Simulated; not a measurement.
TiS₂ (CdI2 type, space group No. 164) under volume change, the unnamed program at the r²SCAN+D4 level (PAW), shape and atoms relaxed at each volume. The k-mesh is 9×9×5, with fixed occupations at every volume. Such a mesh can't hold both Γ and the zone-boundary points M and L, between which the indirect gap of TiS₂ lies, so the gaps listed are upper bounds: the true gap at this level may be much smaller, or the bands may overlap.

```
V (Å³/atom)  E − E(relaxed) (meV/atom)     P (GPa)  gap on the k-mesh (eV)
-----------  -------------------------  ----------  ----------------------
17.733                            20.5        4.39                    0.00
18.318                             8.1        2.49                    0.03
18.902                      (withheld)  (withheld)              (withheld)
19.487                             0.0        0.00                    0.20
20.072                             1.4       -0.72                    0.24
20.656                             4.8       -1.14                    0.28
21.241                      (withheld)  (withheld)              (withheld)
```

Fill in the missing entries.


- 18.902, E − E(relaxed) (meV/atom): 1.8
- 18.902, P (GPa): 1.05
- 18.902, gap on the k-mesh (eV): 0.14
- 21.241, E − E(relaxed) (meV/atom): 9.4
- 21.241, P (GPa): -1.41
- 21.241, gap on the k-mesh (eV): 0.31

What does a third-order Birch–Murnaghan fit give for V₀, B₀ and B′?

V₀ = 19.49 Å³/atom, B₀ = 28.3 GPa, B′ = 11.4.

Space group P-3m1 (CdI2 type). The r²SCAN+D4 relaxation kept the symmetry of its start; phonons on a 3×3×2 q-mesh, which leaves out M and L, show no instability. No spin polarisation was allowed.

Potentials: the later of the program's two PAW sets.
